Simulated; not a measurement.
Input and command of a calculation (plane waves; scalar-relativistic PAW potentials unless the input names others):

```yaml
crystal:
  lattice:
    - [-4.2069115685, 0.0, 0.0]
    - [0.0, 0.0, -4.8966028754]
    - [0.0, -8.8774088369, 0.0]
  atoms:
    - { symbol: Ba, position: [0.5, 0.0, 0.4875613682] }
    - { symbol: Ba, position: [1.0, 0.0, 1.0413561275] }
    - { symbol: Si, position: [0.5, 0.5, 0.2032524208] }
    - { symbol: Si, position: [0.0, 0.5, 0.6129905701] }
    - { symbol: Si, position: [0.0, 0.5, 0.3473651673] }
    - { symbol: Pb, position: [0.5, 0.5, 0.807474346] }
basis:
  ecutwfc: 420
kpoints:
  mp_grid: { grid: [8, 8, 6] }
hamiltonian:
  xc: pbe
scf:
  occupations: { method: gaussian, width: 0.1 }
  convergence: { dr2_threshold: 1.0e-16 }
  max_iter: 50
output:
  forces: true
  eigenvalues: true
  stress: true
```

```bash
dft run input.yaml --threads 1 --pin off --max-ram 2560MiB --backend cpu --events-out ev --progress --plain --runs-dir out
```

Abridged log:
```
Basis set: ecut = 420 eV, 3555 PW (Γ), exchange–correlation on 60×72×120 points (8 copies of the dense FFT grid, shifted against one another)
Bands: 29, of which v1, the nominal top of the filled ones, is band 23 counted from 1 (22 counted from 0)
Symmetry: 4 space group operations
k-points: 100 of 384 (time reversal used)
SCF iter   1: F=—  HF=-25714.771891 eV  |F-HF|=—  |Δ(HF+E_count)|=         —  Δρ=2.15e-3  dr2=3.43e-2  ethr=1.77e-3  ⟨swp⟩=10.2  Hψ=17543  notcnv=0
SCF iter   2: F=—  HF=-25714.766034 eV  |F-HF|=—  |Δ(HF+E_count)|=   5.86e-3  Δρ=1.25e-3  dr2=1.25e-2  ethr=7.45e-5  ⟨swp⟩=1.7  Hψ=4584  notcnv=0  defer=1
SCF iter   3: F=—  HF=-25714.764357 eV  |F-HF|=—  |Δ(HF+E_count)|=   1.68e-3  Δρ=3.91e-4  dr2=7.08e-4  ethr=2.72e-5  ⟨swp⟩=2.5  Hψ=4095  notcnv=0  defer=1
SCF iter   4: F=—  HF=-25714.764281 eV  |F-HF|=—  |Δ(HF+E_count)|=   7.64e-5  Δρ=1.74e-4  dr2=1.98e-4  ethr=1.54e-6  ⟨swp⟩=2.4  Hψ=4613  notcnv=0  defer=1
SCF iter   5: F=—  HF=-25714.764258 eV  |F-HF|=—  |Δ(HF+E_count)|=   2.33e-5  Δρ=5.35e-5  dr2=1.30e-5  ethr=4.30e-7  ⟨swp⟩=2.7  Hψ=4463  notcnv=0  defer=1
SCF iter   6: F=—  HF=-25714.764288 eV  |F-HF|=—  |Δ(HF+E_count)|=   3.04e-5  Δρ=1.51e-5  dr2=9.91e-7  ethr=2.82e-8  ⟨swp⟩=2.5  Hψ=4377  notcnv=0  defer=1
SCF iter   7: F=—  HF=-25714.764289 eV  |F-HF|=—  |Δ(HF+E_count)|=   8.06e-7  Δρ=5.16e-6  dr2=1.17e-7  ethr=2.15e-9  ⟨swp⟩=2.1  Hψ=4850  notcnv=0  defer=1
SCF iter   8: F=—  HF=-25714.764289 eV  |F-HF|=—  |Δ(HF+E_count)|=   3.66e-9  Δρ=1.44e-6  dr2=1.41e-8  ethr=2.54e-10  ⟨swp⟩=2.6  Hψ=4784  notcnv=0  defer=1
SCF iter   9: F=—  HF=-25714.764289 eV  |F-HF|=—  |Δ(HF+E_count)|=   1.43e-9  Δρ=4.72e-7  dr2=9.91e-10  ethr=3.06e-11  ⟨swp⟩=2.7  Hψ=4724  notcnv=0  defer=1
SCF iter  10: F=—  HF=-25714.764289 eV  |F-HF|=—  |Δ(HF+E_count)|=  2.36e-10  Δρ=1.53e-7  dr2=8.88e-11  ethr=2.15e-12  ⟨swp⟩=2.1  Hψ=4489  notcnv=0  defer=1
SCF iter  11: F=—  HF=-25714.764289 eV  |F-HF|=—  |Δ(HF+E_count)|=    0.00e0  Δρ=4.63e-8  dr2=8.47e-12  ethr=1.93e-13 (applied; sched 1.00e-12)  ⟨swp⟩=2.7  Hψ=4776  notcnv=0  defer=36
SCF iter  12: F=—  HF=-25714.764289 eV  |F-HF|=—  |Δ(HF+E_count)|=  7.28e-12  Δρ=1.33e-8  dr2=5.72e-13  ethr=1.84e-14 (applied; sched 1.00e-12)  ⟨swp⟩=2.3  Hψ=4082  notcnv=0  defer=109
SCF iter  13: F=—  HF=-25714.764289 eV  |F-HF|=—  |Δ(HF+E_count)|=    0.00e0  Δρ=3.70e-9  dr2=5.13e-14  ethr=1.24e-15 (applied; sched 1.00e-12)  ⟨swp⟩=2.4  Hψ=4633  notcnv=0  defer=109
SCF iter  14: F=—  HF=-25714.764289 eV  |F-HF|=—  |Δ(HF+E_count)|=  2.18e-11  Δρ=1.16e-9  dr2=5.80e-15  ethr=1.12e-16 (applied; sched 1.00e-12)  ⟨swp⟩=2.4  Hψ=4667  notcnv=0  defer=109
SCF iter  15: F=—  HF=-25714.764289 eV  |F-HF|=—  |Δ(HF+E_count)|=  1.09e-11  Δρ=3.47e-10  dr2=3.40e-16  ethr=1.26e-17 (applied; sched 1.00e-12)  ⟨swp⟩=2.0  Hψ=4942  notcnv=0  defer=109
SCF iter  16: F=-25714.764289 eV  HF=-25714.764289 eV  |F-HF|=3.64e-12  |Δ(HF+E_count)|=  7.28e-12  Δρ=1.23e-10  dr2=4.77e-17  ethr=1.00e-12  ⟨swp⟩=8.6  Hψ=8893  notcnv=0
SCF 1 converged in 16 iterations: F = -25714.764289 eV  dr2 = 4.77e-17
SCF converged after 16 iterations
Free energy (F): -25714.764289 eV
Harris-Foulkes:  -25714.764289 eV  (|F-HF|=3.64e-12)
Internal energy: -25714.755220 eV  (E = F + TS)
E sigma→0 (E₀):  -25714.759755 eV
Entropy (-TS):   -0.009069 eV (-1.511 meV/atom)
Fermi energy:    7.896958 eV
--- Forces (eV/Å), atoms counted from 1 ---
  atom   1  Ba     0.00000000     0.00235789     0.00000000
  atom   2  Ba     0.00000000    -0.00886893     0.00000000
  atom   3  Si     0.00000000    -0.00653326     0.00000000
  atom   4  Si     0.00000000    -0.00119279     0.00000000
  atom   5  Si     0.00000000     0.01162726     0.00000000
  atom   6  Pb     0.00000000     0.00261006     0.00000000
--- Stress (GPa, compression-positive) ---
       -0.042409       0.000000       0.000000
        0.000000       0.096333       0.000000
        0.000000       0.000000       0.016809
  P = ⅓ Tr σ = 0.0236 GPa (0.236 kbar)
```

One setting here is needlessly strict: a threshold far tighter than needed (scf.convergence.dr2_threshold: not typed → 1e-16). It leaves the result as it was and can only cost iterations: the run converged in 16 SCF iterations with an energy at zero smearing within 0.01 meV/atom of the reference's, pressure 0.02 GPa, largest force 0.012 eV/Å, no gap on the mesh. A reference run on usual settings, whose relaxation ended at this geometry, converged, and the end of its own relaxation has pressure 0.02 GPa, largest force 0.012 eV/Å, no gap on the mesh.

The run took 46 s on 1 thread of Intel(R) Xeon(R) 6975P-C (Granite Rapids), on a shared host, peak memory 0.68 GiB.